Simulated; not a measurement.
Li2Se (anti-fluorite, Fm-3m) under volume change, PBE in a plane-wave PAW code, scaled uniformly.

```json
[
 {"V (Å³/atom)": "16.431", "E − E(relaxed) (meV/atom)": "?", "P (GPa)": "?", "gap on the k-mesh (eV)": "?"},
 {"V (Å³/atom)": "16.973", "E − E(relaxed) (meV/atom)": "7.6", "P (GPa)": "2.35", "gap on the k-mesh (eV)": "2.93"},
 {"V (Å³/atom)": "17.514", "E − E(relaxed) (meV/atom)": "?", "P (GPa)": "?", "gap on the k-mesh (eV)": "?"},
 {"V (Å³/atom)": "18.056", "E − E(relaxed) (meV/atom)": "0.0", "P (GPa)": "0.00", "gap on the k-mesh (eV)": "2.98"},
 {"V (Å³/atom)": "18.598", "E − E(relaxed) (meV/atom)": "1.6", "P (GPa)": "-0.94", "gap on the k-mesh (eV)": "3.00"},
 {"V (Å³/atom)": "19.139", "E − E(relaxed) (meV/atom)": "6.2", "P (GPa)": "-1.75", "gap on the k-mesh (eV)": "3.02"},
 {"V (Å³/atom)": "19.681", "E − E(relaxed) (meV/atom)": "13.3", "P (GPa)": "-2.46", "gap on the k-mesh (eV)": "3.03"}
]
```

What belongs in the gaps?


- 16.431, E − E(relaxed) (meV/atom): 17.9
- 16.431, P (GPa): 3.82
- 16.431, gap on the k-mesh (eV): 2.89
- 17.514, E − E(relaxed) (meV/atom): 1.8
- 17.514, P (GPa): 1.09
- 17.514, gap on the k-mesh (eV): 2.96

What does a third-order Birch–Murnaghan fit give for V₀, B₀ and B′?

V₀ = 18.06 Å³/atom, B₀ = 33.7 GPa, B′ = 3.9.

How does the gap respond to pressure near equilibrium?

dE_g/d ln V ≈ 0.8 eV, so dE_g/dP = −(dE_g/d ln V)/B₀ ≈ -22 meV/GPa (for the gap sampled on this mesh).

The cell was relaxed with PBE under the symmetry of its start. Scalar-relativistic: spin–orbit coupling is off unless named, which matters more the heavier the elements.

Potentials: the later of the program's two PAW sets.
